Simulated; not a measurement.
TlCl:
```xyz
2
Lattice="3.8304 0.0000 0.0000 0.0000 3.8304 0.0000 0.0000 0.0000 3.8304" Properties=species:S:1:pos:R:3 pbc="T T T"
Tl     0.0000     0.0000     0.0000
Cl     1.9152     1.9152     1.9152
```

Relaxed with r²SCAN+D4. Special points in fractions of this cell's reciprocal vectors: Γ (0.000, 0.000, 0.000); X (0.000, 0.500, 0.000); M (0.500, 0.500, 0.000); R (0.500, 0.500, 0.500).

**Question.** List the band energies nearest the valence-band maximum at these points for plane-wave PAW r²SCAN+D4.

**Answer.** In eV from the valence-band maximum; about four levels below and three above (degenerate sets whole), none deeper than 8.9 eV; … stands for higher levels left out; points with the same levels are listed once.

```csv
k,below,above
Γ,-4.51 -1.63 -1.63 -1.63,8.30 8.30 …
X,-5.53 -1.20 -1.20 0.00,2.49 7.03 7.03
M,-3.33 -3.09 -3.09 -1.16,5.30 5.30 8.99
R,-2.15 -2.15 -2.15 -2.11,2.89 2.89 2.89
```

Space group Pm-3m (CsCl type). The r²SCAN+D4 relaxation kept the symmetry of its start; phonons on a q-mesh show no instability. Scalar-relativistic: spin–orbit coupling is off unless named, which matters more the heavier the elements.

Potentials: the later of the program's two PAW sets.
